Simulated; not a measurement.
Si in space group R-3m (No. 166; Si on 6c, Si on 6c, Si on 6c) at seven volumes, r²SCAN in a plane-wave PAW code, shape and atoms relaxed at each. One row is withheld.

```json
[
 {"V (Å³/atom)": "18.345", "P (GPa)": "11.11", "gap on the k-mesh (eV)": "0.49"},
 {"V (Å³/atom)": "18.950", "P (GPa)": "?", "gap on the k-mesh (eV)": "?"},
 {"V (Å³/atom)": "19.554", "P (GPa)": "3.14", "gap on the k-mesh (eV)": "0.63"},
 {"V (Å³/atom)": "20.159", "P (GPa)": "0.00", "gap on the k-mesh (eV)": "0.69"},
 {"V (Å³/atom)": "20.764", "P (GPa)": "-2.69", "gap on the k-mesh (eV)": "0.75"},
 {"V (Å³/atom)": "21.369", "P (GPa)": "-4.99", "gap on the k-mesh (eV)": "0.80"},
 {"V (Å³/atom)": "21.974", "P (GPa)": "-6.95", "gap on the k-mesh (eV)": "0.83"}
]
```

Question: Fit the shown pressures and predict the withheld one.

Answer: P = (3/2)B₀(x^(7/2) − x^(5/2))[1 + (3/4)(B′ − 4)(x − 1)] with x = (V₀/V)^(2/3). Least squares on the six rows gives V₀ = 20.159 Å³/atom, B₀ = 96.6 GPa, B′ = 4.20. At V = 18.950, x = 1.0421 and P = 6.80 GPa. The run itself gave 6.82 GPa.

Question: Do the same for the gap.

Answer: A parabola in y = ln(V/V₀) gives E_g = 0.69 + (1.9)y + (-3)y² eV; at y = -0.0618 that is 0.56 eV. The run gave 0.56 eV.

The start of the workflow was typed in or built on a structure type; neither database checked (COD, Materials Project) lists it. It is not the phase usual at ambient conditions (space group No. 227). The cell was relaxed with r²SCAN under the symmetry of its start; whether a distortion lowers the energy is not shown.

Potentials: the later of the program's two PAW sets.
